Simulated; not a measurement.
Ga2O3:
```yaml
crystal:
  lattice:
    - [1.48949, 0.85996, 6.90393]
    - [-1.48949, 0.85996, 6.90393]
    - [0.00000, -1.71991, 6.90393]
  atoms:
    - { symbol: Ga, position: [0.40062, 0.40062, 0.40062] }
    - { symbol: Ga, position: [0.59938, 0.59938, 0.59938] }
    - { symbol: O, position: [0.00000, 0.00000, 0.00000] }
    - { symbol: O, position: [0.23122, 0.23122, 0.23122] }
    - { symbol: O, position: [0.76878, 0.76878, 0.76878] }
```

Relaxed with r²SCAN+D4. Special points in fractions of this cell's reciprocal vectors: Γ (0.000, 0.000, 0.000); T (0.500, 0.500, 0.500); H2 (0.823, 0.177, 0.500); H0 (0.500, -0.177, 0.177); L (0.500, 0.000, 0.000); S0 (0.339, -0.339, 0.000); S2 (0.661, 0.000, 0.339); F (0.500, 0.000, 0.500).

### Question
List the band energies nearest the valence-band maximum at these points for plane-wave PAW r²SCAN+D4.

### Answer
In eV from the valence-band maximum; about four levels below and three above (degenerate sets whole), none deeper than 8.9 eV; … stands for higher levels left out; points with the same levels are listed once.

| k | below | above |
|---|---|---|
| Γ | -1.01 -1.01 -0.86 -0.86 0.00 | 3.23 6.54 7.30 |
| T | -0.97 -0.97 -0.89 -0.89 | 4.16 5.70 7.53 |
| H2 | -3.49 -1.19 -0.91 -0.68 | 7.60 7.93 … |
| L | -1.99 -1.79 -0.69 -0.33 | 5.32 8.61 8.79 |
| S0 | -3.53 -1.11 -0.97 -0.69 | 7.65 7.87 11.21 |
| F | -2.14 -2.14 -1.52 -0.75 -0.52 | 5.42 8.37 8.46 |

Space group R-3m. A made-up cell: these elements were put on the sites of a structure type; neither database checked (COD, Materials Project) lists it. It is not the phase usual at ambient conditions (monoclinic β-Ga2O3, space group No. 12). The r²SCAN+D4 relaxation kept the symmetry of its start. At this level the phase is mechanically unstable. Spin–orbit coupling is left out wherever it is not named.

Potentials: the earlier of the program's two PAW sets. The files were generated under PBE; for other functionals the program regenerates the frozen cores, and for LDA and PBEsol the local potential too.
